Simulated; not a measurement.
Data:

YBrO:
```yaml
crystal:
  lattice:
    - [3.83329, 0.00000, 0.00000]
    - [0.00000, 3.83329, 0.00000]
    - [0.00000, 0.00000, 8.36285]
  atoms:
    - { symbol: Y, position: [0.00000, 0.50000, 0.13462] }
    - { symbol: Y, position: [0.50000, 0.00000, 0.86538] }
    - { symbol: Br, position: [0.00000, 0.50000, 0.66923] }
    - { symbol: Br, position: [0.50000, 0.00000, 0.33077] }
    - { symbol: O, position: [0.00000, 0.00000, 0.00000] }
    - { symbol: O, position: [0.50000, 0.50000, 0.00000] }
```

This is the r²SCAN+D4-relaxed structure.

**Question.** All from DFT-r²SCAN+D4 with PAW potentials, unless another level is named. Estimate the hole effective mass.

**Answer.** 0.42, 2.2, 2.2 mₑ (principal values).

**Question.** Give the band gap.

**Answer.** 5.01 eV (direct).

**Question.** Predict the electron effective mass.

**Answer.** 0.50, 0.50, 1.5 mₑ (principal values).

**Question.** Predict the weight of the valence-edge state by species (Voronoi cells).

**Answer.** Br 75 %, O 22 %, Y 3 %.

Space group P4/nmm. The first step of the workflow began from a Materials Project structure, measured or hypothetical; the Crystallography Open Database copy checked does not list it. Its standing as an ambient phase is unchecked. The r²SCAN+D4 relaxation kept the symmetry of its start; whether a distortion lowers the energy is not shown. No spin polarisation was allowed. Spin–orbit coupling is left out wherever it is not named.

Potentials: the later of the program's two PAW sets.
